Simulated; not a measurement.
Is this Mg5Sb2Se2 stable against decomposition?

Level of theory: DFT PBE, scalar-relativistic, plane waves, PAW. Settings: cutoff 420 eV, Γ-centred meshes spaced at most about 0.3 Å⁻¹, and about 0.25 Å⁻¹ or finer for metals (2π included), Gaussian smearing. No spin polarisation.

Energies over the elements count from the elements' standard structures at the same level, with no fitted energy shifts.

These are static total energies at zero pressure. These runs have no spin–orbit coupling, which can matter for Sb. The reference form of Se is held partly by dispersion forces, which this level lacks.

The competitors are the elements and 13 reference phases of this chemical system (from databases or known types, among them Mg2Sb, Mg2Sb3, Mg3Sb, Mg3Sb2, Mg5Sb, Mg5Se, MgSb, MgSb2), relaxed at the same level; other known phases may be missing.

The candidate was reached from: Sr2Co2O5 type (P4/mmm).

Space group P4/mmm (No. 123). a = 7.150 Å, b = 7.150 Å, c = 4.678 Å, α = 90.00°, β = 90.00°, γ = 90.00°
```csv
atom,site,symmetry,x,y,z
Mg,4k,m.2m,0.7399,0.2601,0.5000
Mg,1a,4/mmm,0.0000,0.0000,0.0000
Sb,2f,mmm.,0.5000,0.0000,0.0000
Se,1b,4/mmm,0.0000,0.0000,0.5000
Se,1d,4/mmm,0.5000,0.5000,0.5000
```

The lowest competing mixture at this composition:

```
 phase       space group             source  share of atoms  ΔE_f (eV/atom)
Mg3Sb2    Ia-3 (No. 206)  Materials Project          0.5556          -0.386
  MgSe  P6_3mc (No. 186)  Materials Project          0.4444          -1.261
```

Task: What are the hull's energy here, the candidate's formation energy and its margin?

Result: The hull lies at -0.775 eV/atom, the weighted sum of the last column. The candidate has -0.325 eV/atom, which is 0.45 eV/atom above it. The candidate matches no cell in the subsets of the Crystallography Open Database and the Materials Project at hand. The margin is far too high for a likely synthesis.
